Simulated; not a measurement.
Phonons of a relaxed structure of SnO by density-functional perturbation theory (low response-accuracy setting, no LO–TO term) at Γ and zone-boundary points with q components 0 or ½ of the primitive reciprocal vectors. Computed with r2SCAN (plane waves to 500 eV, PAW, scalar-relativistic). Γ-centred k-mesh 14×14×16, Fermi–Dirac smearing 0.05 eV. The values are rounded to 5 cm⁻¹; in metals and narrow-gap cells they move by 10 % and more with mesh and smearing.

```
SnO
1.0
    3.23066     0.00000     0.00000
    0.00000     3.23066     0.00000
    0.00000     0.00000     2.96463
Sn O
1 1
Direct
  0.00000   0.00000   0.00000
  0.50000   0.50000   0.00000
```

Space group P4/mmm (No. 123).

```csv
q,wavenumbers (cm⁻¹; i marks imaginary)
Γ,"30i (×2), 0 (×3), 120"
"X (½, 0, 0)","20, 25, 200, 235, 330, 410"
"M (½, ½, 0)","155i (×2), 50i, 155 (×2), 180"
"Z (0, 0, ½)","75i (×2), 150 (×2), 205, 350"
```

Q: What do these wavenumbers say about the structure?

A: It is dynamically unstable: imaginary modes at Γ (30i cm⁻¹), M (½, ½, 0) (155i cm⁻¹), Z (0, 0, ½) (75i cm⁻¹).

Q: The atoms are displaced along the most unstable mode at M (½, ½, 0) (one member of a degenerate set) (largest move 0.15 Å) and cell and atoms are relaxed. What results?

A: The pattern moves Sn by 0.05, O by 1.00 (largest amplitude of each element, relative to the largest of all) and lowers the symmetry to Cmmm (No. 65) in a cell of 4 atoms. On relaxation it does not go back: it reaches Cmmm (No. 65), 0.02 eV/atom below the parent; volume +4.4 %.

SnO is taken in the orthorhombic space group Cmmm (No. 65), Pearson symbol oS8. Lattice parameters: a = 6.370 Å, b = 6.816 Å, c = 2.976 Å, α = 90.00°, β = 90.00°, γ = 90.00°. Sn on 4g is surrounded by 2 O at 2.115 Å and 2 O at 2.566 Å. O on 4i is surrounded by 2 Sn at 2.115 Å and 2 Sn at 2.566 Å. (Neighbours: up to the widest gap in distance over summed covalent radii, below 1.35, at either atom; cation-cation and far metal-metal contacts left out.)
(The calculation used a cell of 4 atoms; values per cell refer to that cell.)

Q: The atoms are displaced along the most unstable mode at Z (0, 0, ½) (one member of a degenerate set) (largest move 0.15 Å) and cell and atoms are relaxed. What results?

A: The pattern moves Sn by 1.00, O by 0.95 (largest amplitude of each element, relative to the largest of all) and lowers the symmetry to Pmma (No. 51) in a cell of 4 atoms. On relaxation it does not go back: it reaches Pmma (No. 51), 0.04 eV/atom below the parent; volume +14.0 %.

Space group Pmma (No. 51); a = 5.717 Å, b = 3.256 Å, c = 3.791 Å, α = β = γ = 90.00°

| atom | site | symmetry | x | y | z |
|---|---|---|---|---|---|
| Sn | 2e | mm2 | 0.2500 | 0.0000 | 0.1218 |
| O | 2f | mm2 | 0.2500 | 0.5000 | 0.4408 |

No spin polarisation in the result.

The first start was generated by placing the elements on the sites of a structure type. Materials Project lists a structure of SnO in the same space group, P4/mmm (No. 123); the sites were not compared with it, nor with measured phases. Known forms of SnO include space group No. 129.
